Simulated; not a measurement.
## Sn₂Ru and its competing phases

Method: DFT PBE, scalar-relativistic, plane waves, PAW. Settings: cutoff 420 eV, Γ-centred meshes spaced at most about 0.3 Å⁻¹, and about 0.25 Å⁻¹ or finer for metals (2π included), Gaussian smearing. Spin is collinear in cells that carry moments; the others ran without spin or lost their moments.

Energies over the elements count from the elements' standard structures at the same level, with no fitted energy shifts. The references include grey tin.

Temperature and zero-point effects are left out. Another magnetic order may lie lower.

The competitors are the elements and 4 reference phases of this chemical system (from databases or known types: Sn2Ru, Sn3Ru2, Sn7Ru3, SnRu), relaxed at the same level; other known phases may be missing.

The candidate was reached from: random cell.

```cif
data_structure
_symmetry_space_group_name_H-M 'P 1'
_symmetry_Int_Tables_number 1
_cell_length_a 4.1737
_cell_length_b 4.1737
_cell_length_c 5.1219
_cell_angle_alpha 90.000
_cell_angle_beta 90.000
_cell_angle_gamma 90.000
_cell_volume 89.22
loop_
_atom_site_label
_atom_site_type_symbol
_atom_site_fract_x
_atom_site_fract_y
_atom_site_fract_z
_atom_site_occupancy
Sn1 Sn 0.00000 0.00000 0.50000 1
Sn2 Sn 0.50000 0.50000 0.50000 1
Ru1 Ru 0.00000 0.00000 0.00000 1
```

Question: Into what would it decompose?

Answer: Its formation energy is 1.303 eV/atom. The lowest competing mixture at this composition is this:

```
 phase      space group             source  share of atoms  ΔE_f (eV/atom)
    Ru                -            element          0.0476           0.000
Sn7Ru3  Im-3m (No. 229)  Materials Project          0.9524          -0.181
```

The mixture lies at -0.172 eV/atom, and the candidate lies 1.47 eV/atom above it (1.48 eV/atom from unrounded values). The candidate matches no cell in the subsets of the Crystallography Open Database and the Materials Project at hand. A phase this far over the hull is unlikely to be made. The Crystallography Open Database lists this formula in another space group (No. 140). It carries parallel moments up to 1.5 μB.
